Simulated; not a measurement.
Unnamed-code input:

Unnamed-code input:
```yaml
crystal:
  lattice:
    - [4.3063670601, 0.0, 0.0]
    - [-2.1531835301, 3.7294232721, 0.0]
    - [0.0, 0.0, 3.6751477527]
  atoms:
    - { symbol: Li, position: [0.0, 0.0, 0.0] }
    - { symbol: C, position: [0.0, 0.3335826869, 0.5] }
    - { symbol: C, position: [0.0, 0.6664173131, 0.5] }
    - { symbol: C, position: [0.6664173131, 0.0, 0.5] }
    - { symbol: C, position: [0.3335826869, 0.0, 0.5] }
    - { symbol: C, position: [0.6664173131, 0.6664173131, 0.5] }
    - { symbol: C, position: [0.3335826869, 0.3335826869, 0.5] }
kpoints:
  mp_grid: { grid: [11, 11, 11] }
  band_path:
    path:
      - [[0.0, 0.0, 0.0], [0.5, 0.0, 0.0], [0.3333333333, 0.3333333333, 0.0], [0.0, 0.0, 0.0], [0.0, 0.0, 0.5], [0.5, 0.0, 0.5], [0.3333333333, 0.3333333333, 0.5], [0.0, 0.0, 0.5]]  # Γ-M-K-Γ-A-L-H-A
      - [[0.5, 0.0, 0.5], [0.5, 0.0, 0.0]]  # L-M
      - [[0.3333333333, 0.3333333333, 0.5], [0.3333333333, 0.3333333333, 0.0]]  # H-K
    npoints: 12
hamiltonian:
  xc: r2scan
  pseudopotentials: { kind: paw }
scf:
  n_extra_bands: 14
  convergence: { dr2_threshold: 0.0000000001 }
  occupations: { method: gaussian, width: 0.05 }
checkpoint: { write: metal.run }
output:
  forces: true
  stress: true
  eigenvalues: true
  cutoff_correction: 700 eV
  dos:
    e_range: [-15.0, 12.0]
    de: 0.05
    nscf_kmesh: { grid: [17, 17, 17] }
    projected: { site_lists: { cell: [C, Li] } }
```

Output (shortened):

```
Pseudopotentials: kind: paw
Pseudopotential: Li, paw, valence charge 3
Pseudopotential: C, paw, valence charge 4
Functional definition: r2SCAN
Crystal: 7 atoms, lattice volume = 59.024 Å³
Basis set: ecut = 500 eV, 1483 PW (Γ), exchange–correlation on 128×128×108 points (64 copies of the dense FFT grid, shifted against one another)
Bands: 28, of which v1, the nominal top of the filled ones, is band 14 counted from 1 (13 counted from 0)
Symmetry: 24 space group operations
Space group: P6/mmm (ITA 191), of the structure as read, at distance tolerance 3.9e-5 Å
k-points: 96 of 1331
PAW frozen core: C, regenerated for the run's functional
Initial wavefunctions: pseudopotential atomic-orbital guess
Eigensolver: davidson
Functional: x = r2scan, c = r2scan; τ floored in thin density (d = 2e-4 eV/Å³)
SCF iter   1: F=—  HF=-1715.209469 eV  |F-HF|=—  |Δ(HF+E_count)|=         —  Δρ=7.28e-3  dr2=1.48e-2  dr2_τ=1.24e0  ethr=1.77e-3  ⟨swp⟩=5.9  Hψ=12471  notcnv=0  defer=279
all-band conjugate gradients solve this SCF's bands
preconditioner: auto → none
SCF iter   2: F=—  HF=-1715.333255 eV  |F-HF|=—  |Δ(HF+E_count)|=   1.24e-1  Δρ=5.11e-3  dr2=7.24e-3  dr2_τ=2.45e-4  ethr=5.49e-5  ⟨swp⟩=2.0  Hψ=5371  notcnv=0  defer=677
SCF iter   3: F=—  HF=-1715.333972 eV  |F-HF|=—  |Δ(HF+E_count)|=   7.17e-4  Δρ=1.54e-3  dr2=6.19e-4  dr2_τ=1.10e-4  ethr=2.68e-5  ⟨swp⟩=2.3  Hψ=3618  notcnv=0  defer=677
SCF iter   4: F=—  HF=-1715.333904 eV  |F-HF|=—  |Δ(HF+E_count)|=   6.74e-5  Δρ=6.06e-4  dr2=8.48e-5  dr2_τ=4.43e-6  ethr=2.29e-6  ⟨swp⟩=2.3  Hψ=3093  notcnv=0  defer=677
SCF iter   5: F=—  HF=-1715.333902 eV  |F-HF|=—  |Δ(HF+E_count)|=   2.30e-6  Δρ=6.22e-5  dr2=2.30e-6  dr2_τ=1.95e-7  ethr=3.14e-7  ⟨swp⟩=2.3  Hψ=3219  notcnv=0  defer=677
SCF iter   6: F=—  HF=-1715.333902 eV  |F-HF|=—  |Δ(HF+E_count)|=   3.82e-7  Δρ=2.93e-5  dr2=1.88e-7  dr2_τ=1.99e-8  ethr=8.51e-9  ⟨swp⟩=2.1  Hψ=2964  notcnv=0  defer=677
SCF iter   7: F=—  HF=-1715.333902 eV  |F-HF|=—  |Δ(HF+E_count)|=   5.25e-8  Δρ=7.00e-6  dr2=1.31e-8  dr2_τ=1.52e-9  ethr=6.96e-10  ⟨swp⟩=2.5  Hψ=3243  notcnv=0  defer=677
SCF iter   8: F=-1715.333902 eV  HF=-1715.333902 eV  |F-HF|=2.18e-11  |Δ(HF+E_count)|=  3.49e-10  Δρ=4.46e-7  dr2=2.99e-11  dr2_τ=4.41e-12  ethr=1.00e-12  ⟨swp⟩=9.8  Hψ=14803  notcnv=0
SCF 1 converged in 8 iterations: F = -1715.333902 eV  dr2 = 2.99e-11
NSCF: frozen V_eff on 111 k-points
NSCF: frozen V_eff on 297 k-points
SCF converged after 8 iterations
Free energy (F): -1715.333902 eV
Harris-Foulkes:  -1715.333902 eV  (|F-HF|=2.18e-11)
Internal energy: -1715.332818 eV  (E = F + TS)
E sigma→0 (E₀):  -1715.333360 eV
Entropy (-TS):   -0.001084 eV (-0.155 meV/atom)
Estimated correction to a cutoff of 700 eV: -0.014335 eV
Fermi energy:    8.695186 eV
--- Per-component energies (eV) ---
  E_band       = -133.630557
  E_kinetic    = 571.866671
  E_local      = -1029.756738  (includes V_loc(G=0)·N_el)
  E_nonlocal   = 126.745338
  E_hartree    = 320.704359
  E_xc         = -295.820131
  E_vxc        = -410.334005  (∫ρ·V_xc dr)
  E_paw        = -627.024811  (= ΣΔE_a)
  E_vpaw       = -56.452485  (= ΣTr[D̂ρ^β])
  E_aug_tail   = -0.000081  (compensation charges beyond the density's cutoff)
  E_vtau       = 22.891989  (kinetic-family band-sum trace: ∫τ·v_τ [+ j·A + Jᵃ·Aᵃ] dr)
  E_ewald      = -781.898782
  E_core_change = -0.148642  (= ΣΔE_core)
  E_smearing   = -0.001084  (= −TS)
  E_closure    = 0.000000  (closes the sum)
  Σ components = -1715.333902   (vs F -1715.333902, Δ=0.00e0)
  [band-id]    e_kinetic+e_local+e_nonlocal+2·e_hartree+e_vxc+e_vpaw+e_augmentation_tail+e_vtau = -133.630594   (vs E_band -133.630557, Δ=-3.67e-5)
--- Forces (eV/Å), atoms counted from 1 ---
  atom   1  Li     0.00000000     0.00000000     0.00000000
  atom   2  C     -0.00020987     0.00036351     0.00000000
  atom   3  C      0.00020987    -0.00036351     0.00000000
  atom   4  C     -0.00041975     0.00000000     0.00000000
  atom   5  C      0.00041975     0.00000000     0.00000000
  atom   6  C     -0.00020987    -0.00036351     0.00000000
  atom   7  C      0.00020987     0.00036351     0.00000000
  max |Σ_I F_I| component: 2.33e-18 eV/Å
--- Stress (GPa, compression-positive) ---
       -0.024516       0.000000       0.000000
        0.000000      -0.024516       0.000000
        0.000000       0.000000      -0.022621
  P = ⅓ Tr σ = -0.0239 GPa (-0.239 kbar)
  The stress holds the Pulay correction. Without it, at fixed plane waves, as pw.x and ABINIT print it: P = -0.0763 GPa
  The stress includes an estimate of the error left by incomplete SCF convergence (largest component  0.0000 GPa …
--- Band table (eV; the first three rows and the last of 96) ---
  k-point 0: bands = ["-40.6159", "-13.4477", "-6.4065", "-6.4065", "-6.0920", "-6.0920", "-3.8404", "-3.5490", "-0.5384", "4.0921", "4.0921", "7.1556", "7.1556", "7.5399", "7.5399", "10.3302", "15.4972", "15.4972", "16.4601", "16.4601", "17.3465", "18.7058", "18.7058", "19.2963", "19.3824", "19.7757", "20.8464", "21.7406"]
  k-point 1: bands = ["-40.6157", "-13.4396", "-6.3960", "-6.3960", "-6.0839", "-6.0839", "-3.8441", "-3.5433", "-0.6403", "4.0936", "4.0936", "7.0253", "7.0253", "7.4518", "7.4518", "10.6186", "15.5565", "15.5565", "16.6988", "16.6988", "17.3703", "18.9370", "18.9370", "18.9748", "19.2408", "19.4354", "21.6678", "21.7168"]
  k-point 2: bands = ["-40.6154", "-13.4176", "-6.3673", "-6.3673", "-6.0621", "-6.0621", "-3.8537", "-3.5280", "-0.9003", "4.0978", "4.0978", "6.7005", "6.7005", "7.2256", "7.2256", "11.4303", "15.6446", "15.6446", "17.4268", "17.4268", "17.4376", "17.9645", "19.1622", "19.5079", "19.5728", "19.5728", "21.4364", "22.8738"]
  k-point 95: bands = ["-40.6140", "-11.0113", "-10.7353", "-10.1072", "-3.7402", "-2.5058", "-2.4720", "1.0184", "1.0923", "1.1868", "1.2688", "1.3323", "1.8985", "10.6020", "11.8626", "12.1480", "14.6570", "15.0368", "15.1822", "17.1017", "17.4892", "19.3249", "20.8023", "21.9041", "21.9642", "23.0818", "23.0899", "24.2824"]
  band table: 28 of 28 bands, residual norms ≤ 1.0e-3 eV
```

Cost: around 40 core-seconds (rough) on shared cores.

The first step of the workflow began from a Materials Project structure, measured or hypothetical; the Crystallography Open Database copy checked does not list it. Whether it is the stable phase at ambient conditions was not checked. The r²SCAN relaxation kept the symmetry of its start; of distortions, only those at the zone centre were tested.

Potentials: the later of the program's two PAW sets.

The unnamed code is a plane-wave DFT program.
